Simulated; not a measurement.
Given:

MnTl₂SnTe₄:
```cif
data_MnSnTe4Tl2
_chemical_formula_sum 'Mn1 Tl2 Sn1 Te4'
_space_group_name_H-M_alt 'P 1'
_space_group_IT_number 1
_cell_length_a 7.08255
_cell_length_b 7.08255
_cell_length_c 7.08255
_cell_angle_alpha 104.828
_cell_angle_beta 104.828
_cell_angle_gamma 119.219
loop_
_space_group_symop_operation_xyz
  'x, y, z'
loop_
_atom_site_label
_atom_site_type_symbol
_atom_site_fract_x
_atom_site_fract_y
_atom_site_fract_z
_atom_site_occupancy
Mn1 Mn 0.50000 0.50000 0.00000 1
Tl1 Tl 0.00000 0.50000 0.50000 1
Tl2 Tl 0.50000 0.00000 0.50000 1
Sn1 Sn 0.00000 0.00000 0.00000 1
Te1 Te 0.57647 0.92433 0.00000 1
Te2 Te 0.07567 0.07567 0.65214 1
Te3 Te 0.92433 0.57647 0.00000 1
Te4 Te 0.42353 0.42353 0.34786 1
```
The run started spin-polarised and ended ferromagnetic.

This is the r²SCAN+D4-relaxed structure.

All from DFT-r²SCAN+D4 with PAW potentials, unless another level is named. Give the hole effective mass.

0.39, 0.39, 2.2 mₑ (principal values).

Predict the smallest direct gap on the standard path.

0.78 eV.

What about the band gap?

0.75 eV (indirect, from a majority-spin valence edge to a minority-spin conduction edge).

Give the conduction-band minimum.

on the Γ–Z line, 98 % of the way from Γ (2 equivalent valleys).

Predict the weight of the conduction-edge state by species (Voronoi cells).

Tl 41 %, Te 38 %, Sn 14 %, Mn 7 %.

Predict the weight of the valence-edge state by species (Voronoi cells).

Te 69 %, Tl 23 %, Mn 5 %, Sn 3 %.

Space group I-42m. The first step of the workflow began from a Materials Project structure, measured or hypothetical; the Crystallography Open Database files this formula in space group No. 121, but the cells were not matched. Its standing as an ambient phase is unchecked. The cell was relaxed with r²SCAN+D4 under the symmetry of its start; its stability against distortions is not shown here. Magnetic state: ferromagnetic, the only order run, not a proven ground state. The cell computed holds one magnetic atom, so no antiferromagnetic order was within reach. Other orbital occupations within this spin state were not tried. No Hubbard U is applied. Spin–orbit coupling is left out wherever it is not named.

Potentials: the later of the program's two PAW sets.
